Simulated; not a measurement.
Here is the system:

LaScO3:
```xyz
20
Lattice="5.7959 0.0000 0.0000 0.0000 8.0964 0.0000 0.0000 0.0000 5.6783" Properties=species:S:1:pos:R:3 pbc="T T T"
La     5.5414     2.0241     0.0620
La     0.2545     6.0723     5.6163
La     3.1525     6.0723     2.9011
La     2.6434     2.0241     2.7772
O      1.7149     7.6743     3.9989
O      4.0811     3.6261     1.6794
O      1.1831     0.4221     1.1597
O      4.6128     4.4703     4.5185
O      4.0811     0.4221     1.6794
O      1.7149     4.4703     3.9989
O      4.6128     7.6743     4.5185
O      1.1831     3.6261     1.1597
Sc     2.8980     0.0000     0.0000
Sc     2.8980     4.0482     0.0000
Sc     0.0000     0.0000     2.8391
Sc     0.0000     4.0482     2.8391
O      3.0844     2.0241     5.1219
O      2.7116     6.0723     0.5563
O      5.6096     6.0723     2.2828
O      0.1864     2.0241     3.3955
```

This is the r²SCAN-relaxed structure. Cartesian axes are those of the cell as given.

Question: All from r²SCAN (plane waves, PAW), unless another level is named. Predict the static dielectric constant ε0 (ions relaxed, cell fixed).

Answer: 28.7 (xx), 30.2 (yy), 30.9 (zz).

Question: Give the electronic dielectric constant ε∞ (DFPT).

Answer: 4.63 (xx), 4.54 (yy), 4.71 (zz).

Question: And the Bader charges?

Answer: La +2.13, O -1.40, Sc +2.07 e.

Question: Give the Born charges (a third of the trace).

Answer: La +4.17, O -2.75 to -2.71, Sc +4.00 e.

Space group Pnma. The r²SCAN relaxation kept the symmetry of its start. The run is not spin-polarised. Spin–orbit coupling is left out wherever it is not named.

Potentials: the later of the program's two PAW sets.
